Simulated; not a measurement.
## How far is this In2GaAs3 from the hull?

Computed with an electronic-structure code, DFT PBE, scalar-relativistic, plane waves, PAW. Settings: cutoff 420 eV, Γ-centred meshes spaced at most about 0.3 Å⁻¹, and about 0.25 Å⁻¹ or finer for metals (2π included), Gaussian smearing. No spin polarisation.

The zero of energy is the elements' standard structures at the same level; no fitted shifts are applied.

Temperature and zero-point effects are left out. No dispersion correction is applied, so the spacing and binding between layers, chains or molecules are poorly described (In2GaAs3 P-62m). The reference form of As is held partly by dispersion forces, which this level lacks.

The competitors are the elements and 8 reference phases of this chemical system (from databases or known types: Ga3As, GaAs, In2GaAs3, In3As, In3Ga, InAs, InGa, InGaAs2), relaxed at the same level; other known phases may be missing.

The candidate was reached from: random cell.

Space group P-62m (No. 189). a = 5.624 Å, b = 5.624 Å, c = 9.267 Å, α = 90.00°, β = 90.00°, γ = 120.00°
```
atom  site  symmetry       x       y       z
  In    2e       3.m  0.0000  0.0000  0.2957
  Ga    1a      -62m  0.0000  0.0000  0.0000
  As    3f       m2m  0.4373  0.0000  0.0000
```

The lowest competing mixture at this composition:

```json
{"phase": "GaAs", "space group": "F-43m (No. 216)", "source": "COD", "share of atoms": "0.3333", "ΔE_f (eV/atom)": "-0.352"}
{"phase": "InAs", "space group": "F-43m (No. 216)", "source": "Materials Project", "share of atoms": "0.6667", "ΔE_f (eV/atom)": "-0.244"}
```

Question: What are the hull's energy here, the candidate's formation energy and its margin?

Answer: The hull lies at -0.280 eV/atom, the weighted sum of the last column. The candidate has 0.500 eV/atom, which is 0.78 eV/atom above it. The candidate matches no cell in the subsets of the Crystallography Open Database and the Materials Project at hand. The margin is far too high for a likely synthesis.
